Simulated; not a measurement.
**Stress against strain in HfB2**

```xyz
3
Lattice="3.1400 0.0000 0.0000 -1.5700 2.7193 0.0000 0.0000 0.0000 3.4800" Properties=species:S:1:pos:R:3 pbc="T T T"
Hf    0.0000    0.0000    0.0000
B     0.0000    1.8129    1.7400
B     1.5700    0.9064    1.7400
```

Atom numbers follow the list: Hf1, B2, B3.

The cell comes from COD entry 1510711, which wasn't checked; take it as a given geometry.

Spin–orbit coupling is left out, though it moves levels of the heavy atoms by tenths of an eV or more.

The calculation used an electronic-structure code, DFT, PBEsol, all-electron LAPW, scalar-relativistic.

Settings: a Γ-centred 13×13×11 k mesh, Fermi–Dirac smearing of 0.05 eV, basis error target 0.5 meV/atom, no spin polarisation.

The strain is applied along the Cartesian axes of the cell as listed (the other components stay zero). Fractional coordinates are held (clamped ions).

σ is the change of stress from the unstrained cell, whose pressure is -4.31 GPa (positive in compression); in σ tension is positive, so slopes are stress–strain coefficients at that pressure. In a metal the k mesh adds noise.

Only quantities that a quadratic follows smoothly over the whole series are listed; rougher ones are left out.

```csv
εxx = εyy,σzz (GPa),σxx (GPa)
-0.0300,-8.00,-22.36
-0.0100,-2.41,-6.82
0.0000,0.00,0.00
0.0100,2.19,6.24
0.0200,4.22,11.90
0.0300,6.07,17.07
```

Question: Fit the series and read off the stiffness at zero strain.

Answer: Least-squares fits y = p0 + p1 x + p2 x² to the rows give σzz (GPa): p1 = 234, p2 = -1100; σxx (GPa): p1 = 656, p2 = -2900. So C13 + C23 = 234 GPa and C11 + C12 = 656 GPa, for these axes.

Question: One run, at εxx = εyy = -0.0200, is withheld. Predict its row.

Answer: The fits give -5.11, -14.31; the run gave -5.06, -14.26.

Run times: 7 timed runs behind this (inputs of 3 atoms) needed 19 to 38 s of wall time each (median 32 s), on one thread of Intel Xeon 6975P-C (Granite Rapids) or Intel Xeon Platinum 8488C (Sapphire Rapids). Launch command: `dft run input.yaml --threads 1 --pin off --max-ram 6144MiB --backend cpu --events-out ev --progress --plain --runs-dir out`. The hosts were shared with other jobs. The program was a development build.
